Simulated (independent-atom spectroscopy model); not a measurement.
## Sr₃SbN: microprobe k-ratios

Material: Sr₃SbN, density 4.721 g/cm³ (from a DFT-relaxed cell). k-ratios are calculated against notional pure-element standards by Monte Carlo with 8000 tracks; absorption is included, secondary fluorescence is not, and H to Be give no line. Absorption of lines under 1 keV comes from tables that are poor there, so their k-ratios are uncertain by tens of per cent; lines near an edge of the matrix are ill-defined too.

Beam 20 keV at normal incidence, take-off angle 40°.

| line | mass share (%) | k-ratio | k / mass fraction | escaping fraction | mean depth (nm) |
| --- | --- | --- | --- | --- | --- |
| Sr Lα | 65.9 | 0.564 | 0.86 | 0.60 | 610 |
| Sb Lα | 30.5 | 0.256 | 0.84 | 0.75 | 560 |
| N Kα | 3.5 | 0.00604 | 0.17 | 0.05 | 670 |

Run: 1.1 s of CPU time on 1 thread of Intel(R) Xeon(R) Processor @ 2.60GHz (shared host), peak memory 0.87 GiB. The time includes the standards where they had not yet been cached.
